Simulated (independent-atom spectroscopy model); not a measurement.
Computed as the mass-weighted sum of elemental attenuation coefficients from the Elam tables. Densities come from database cells, mostly DFT-relaxed, and some compounds are hypothetical. Photon energy 150 keV.

Q: Order these materials by μ/ρ (cm²/g), smallest first.
A. ThFe₄Co (9.479 g/cm³)
B. ThCoSi₃ (7.639 g/cm³)
C. ThB₂Pt₂C (13.474 g/cm³)
D. ThBC (9.289 g/cm³)

A: A (1.224), B (1.593), C (1.949), D (2.262).
